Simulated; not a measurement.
How far is this Sb2O5 from the hull?

Computed with DFT PBE, scalar-relativistic, plane waves, PAW. Settings: cutoff 420 eV, Γ-centred meshes spaced at most about 0.3 Å⁻¹, and about 0.25 Å⁻¹ or finer for metals (2π included), Gaussian smearing. No spin polarisation.

The zero of energy is the elements' standard structures at the same level (O₂ as a molecule); no fitted shifts are applied.

All energies are static (0 K, no zero-point motion). Spin–orbit coupling, which can matter for Sb, is left out.

The competitors are the elements and 4 reference phases of this chemical system (from databases or known types: Sb2O3, Sb2O5, SbO, SbO2), relaxed at the same level; some compounds that the Crystallography Open Database lists (SbO3) aren't among them, so the margin is a lower bound.

The candidate was reached from: 5-connected net, bridging atoms on its edges.

```cif
data_structure
_symmetry_space_group_name_H-M 'P4/mmm'
_symmetry_Int_Tables_number 123
_cell_length_a 8.9517
_cell_length_b 8.9517
_cell_length_c 3.8575
_cell_angle_alpha 90.000
_cell_angle_beta 90.000
_cell_angle_gamma 90.000
_cell_volume 309.12
loop_
_atom_site_label
_atom_site_type_symbol
_atom_site_symmetry_multiplicity
_atom_site_Wyckoff_symbol
_atom_site_fract_x
_atom_site_fract_y
_atom_site_fract_z
_atom_site_occupancy
Sb1 Sb 4 n 0.21356 0.50000 0.00000 1
O1 O 4 o 0.23251 0.50000 0.50000 1
O2 O 2 f 0.00000 0.50000 0.00000 1
O3 O 4 j 0.29880 0.29880 0.00000 1
```

**Question.** Where does it stand against these competitors?

**Answer.** Not the lowest form: another structure of the same formula lies lower. Its formation energy is -0.965 eV/atom. The lowest competing phase at this composition is this:

```
phase    space group  source  share of atoms  ΔE_f (eV/atom)
Sb2O5  C2/c (No. 15)     COD          1.0000          -1.186
```

The candidate lies 0.22 eV/atom above this phase. Its margin to the true hull is at least that. The candidate matches no cell in the subsets of the Crystallography Open Database and the Materials Project at hand. A phase this far over the hull is unlikely to be made.
